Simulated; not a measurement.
In r²SCAN (plane waves, PAW), HfO2 in the tetragonal phase (P4_2/nmc; Hf on 2a, O on 4d) relaxes to a = 3.577 Å, c = 5.203 Å. Against the elements it lies at -3.73 eV/atom, with no fitted shifts.

It is gapped at this level: 5.27 eV (indirect). The valence maximum lies at Z and the conduction minimum at Γ. HSE06 on the same cell gives 6.37 eV. Gap from r²SCAN with spin–orbit coupling: 5.27 eV. Electrons at the band edge weigh 0.89, 0.89, 1.0 mₑ (principal values).

The bulk modulus is 191 GPa. The relaxed-ion elastic constants in GPa are C11 = 395, C12 = 247, C13 = 70.2, C33 = 314, C44 = 17.9, C66 = 184. The elastic constants imply a Debye temperature near 371 K. Perturbation theory gives ε∞ = 4.89 (xx = yy), 4.42 (zz). Letting the ions move raises it to ε0 = 174 (xx = yy), 16.7 (zz). Born charges are Hf +5.27, O -2.63 e. Without the LO–TO term the highest mode at Γ lies at 676 cm^-1. Bader charges are Hf +2.74, O -1.37 e.

This is a known high-temperature phase of the composition, computed here at zero pressure and temperature. Symmetry was held in the r²SCAN relaxation; of distortions, only those at the zone centre were tested. The run is not spin-polarised. The references are the lowest solids computed at this level, not always the standard phases (solids in place of the gases). Spin–orbit coupling is left out wherever it is not named.

Potentials: the later of the program's two PAW sets.
